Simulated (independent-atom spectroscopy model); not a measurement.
## NaTcO₄: electron backscattering and penetration

Material: NaTcO₄, density 3.752 g/cm³ (from a cell in the Crystallography Open Database). Monte Carlo simulation with 6000 electron tracks, free-atom Dirac elastic cross sections and the Joy-Luo stopping power; no straggling, secondaries or channelling.

Beam tilt 60° from the normal.

```csv
beam (keV),backscatter coefficient,mean exit energy / beam energy,depth holding 99 % of tracks (nm),median deposition depth (nm),radius holding 90 % of exits (nm)
2,0.41,0.70,52,12,35
3,0.43,0.71,97,23,65
7,0.44,0.73,370,96,250
```

Run: 0.32 s of CPU time on 1 thread of Intel(R) Xeon(R) Processor @ 2.60GHz (shared host), peak memory 0.87 GiB.
